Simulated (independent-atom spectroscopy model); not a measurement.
Calculated for a thin film: kinematic factor at the mean atomic weight, Rutherford cross section in the laboratory frame with L'Ecuyer screening, area = atoms × cross section. Energy loss, isotope splitting and nuclear resonances are left out, resolution is ideal, and atoms about as light as the ion give no peak. Conditions: 2.3 MeV ⁴He ions, scattering angle 160°.

Task: Which composition gives this spectrum?

| energy (keV) | relative intensity |
| --- | --- |
| 853 | 7.7 |
| 1207 | 3.1 |
| 1695 | 23.5 |
| 2093 | 100.0 |

In this model the signal per atom, relative to the largest, is 0.0128 for the peak at 853, 0.0308 for the peak at 1207, 0.118 for the peak at 1695, 1.00 for the peak at 2093.

A. Ho₂Mg₃V₂O₇
B. Ho₂Mg₂VO₄
C. Ho₂Mg₃V₄O₆
D. HoMgV₂O₆

Result: D. Assignments: 853 O, 1207 Mg, 1695 V, 2093 Ho. Intensity over signal per atom gives O 7.7/0.0128 ≈ 600, Mg 3.1/0.0308 ≈ 100, V 23.5/0.118 ≈ 200, Ho 100.0/1.00 ≈ 100, in the ratio 6 : 1 : 2 : 1.
